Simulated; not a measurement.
Two-dimensional strain map in NbAgO3

The calculation used DFT LDA, scalar-relativistic, plane waves, PAW. Cutoff 420 eV, Γ-centred 8×8×8 k-points, Gaussian smearing of 0.05 eV. No spin polarisation. Energies are free energies at this smearing, counted from the undisturbed cell; pressure is positive in compression.

Zero of the scan (as given, not relaxed at this level; it stands at -15.0 GPa, and it needn't be the usual structure):

```xyz
5
Lattice="4.0240 0.0000 0.0000 0.0000 4.0240 0.0000 0.0000 0.0000 4.0240" Properties=species:S:1:pos:R:3 pbc="T T T"
Nb    0.0000    0.0000    0.0000
Ag    2.0120    2.0120    2.0120
O     2.0120    0.0000    0.0000
O     0.0000    2.0120    0.0000
O     0.0000    0.0000    2.0120
```

The cell is strained by p along both x and y and by q along z, fractional coordinates fixed. Points are written (p, q). At -15 GPa the given cell is far from its own equilibrium, so these figures belong to a strongly strained crystal.

Energy above the undisturbed cell in meV/atom (a dash: not computed):

```csv
p \ q,-0.030,-0.015,0.000,0.030
-0.030,?,-48.5,-40.5,-7.6
0.000,?,–,0.0,46.7
0.030,63.2,–,99.6,158.2
```

(1) Fill in the withheld energies.

Results:

(1) (-0.030, -0.030): -49.5; (0.000, -0.030): -23.8.

Symmetry holds off the tilts and polar distortions that many cubic perovskites undergo.

Timing: 10 of the runs behind this (LDA single point; inputs of 5 atoms) took 2.1 to 5.4 s of wall time each (median 4.3 s), on one thread (processor not recorded). The program was a development build.
